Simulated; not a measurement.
Mo$_{2}$CO$_{2}$:
```xyz
5
Lattice="2.9106 0.0000 0.0000 -1.4553 2.5206 0.0000 0.0000 0.0000 37.0000" Properties=species:S:1:pos:R:3 pbc="T T F"
O      0.0000     1.6804    15.9439
Mo     1.4553     0.8402    17.1248
C      0.0000     0.0000    18.5180
Mo     0.0000     1.6804    19.8451
O      0.0000     0.0000    21.0561
```
The layer is periodic in x and y and isolated along z.

Relaxed with PBE. Special points in fractions of this cell's reciprocal vectors: Γ (0.000, 0.000, 0.000); M (0.500, 0.000, 0.000); K (0.333, 0.333, 0.000).

List the band energies nearest the Fermi level at these points for PBE with spin–orbit coupling in a plane-wave PAW code.

In eV from the Fermi level; about four levels below and three above (degenerate sets whole), none deeper than 8.9 eV; points with the same levels are listed once.

```csv
k,below,above
Γ,-0.50 -0.50 -0.29 -0.29,1.22 1.22 1.24 1.24
M,-1.73 -1.73 -0.15 -0.15,1.95 1.95 2.26 2.26
K,-3.37 -3.36 -0.68 -0.54,0.59 0.68 1.12
```

Space group P3m1 (M2XT2 MXene (mixed sites)-type). The layer was typed in or built on a layer type; whether it exists free-standing was not checked. Symmetry was held in the PBE relaxation; whether a distortion lowers the energy is not shown. No spin polarisation was allowed. No Hubbard U is applied.

Potentials: the later of the program's two PAW sets.
